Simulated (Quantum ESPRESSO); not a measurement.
```xyz
4
Lattice="3.1095 0.0000 0.0000 0.0000 3.1095 0.0000 0.0000 0.0000 4.5123" Properties=species:S:1:pos:R:3 pbc="T T T"
Al     1.5547     1.5547     2.2562
Ga     0.0000     0.0000     0.0000
N      1.5547     0.0000     3.3346
N      0.0000     1.5547     1.1777
```
The cell was made here from a computed Materials Project entry: strained by +2 % along the unique axis and by -1 % across it, atoms relaxed (PBE without dispersion, pw.x of a modified build of Quantum ESPRESSO, symmetry kept). The parent is AlGaN2 in P-4m2; whether this form has been observed was not checked. Stability against distortions was not tested.

A lattice sum over point charges, one formal value an element (Al +3, Ga +3, N -3), with no Sternheimer factor, costs far less than a self-consistent run. Taken along the main axis of each site's self-consistent tensor, it gives:

```
site            V along that axis, point charges (a.u.)
--------------  ---------------------------------------
Ga (atom 2)                                      -0.024
N (atoms 3, 4)                                    0.014
```

How do the values of PBE PAW (JTH datasets; density from pw.x of Quantum ESPRESSO, gradients reconstructed from it by a script) compare?


| site | Vzz, PAW (a.u.) | PAW over point charges |
|---|---|---|
| Ga | -0.169 | 7.1 |
| N | -0.209 | -15 |
Along that axis the sign differs on N.  Cores are frozen. Against all-electron runs on small test molecules, this scheme's |Vzz| missed by −8 % on Ga, under 1 % on N.
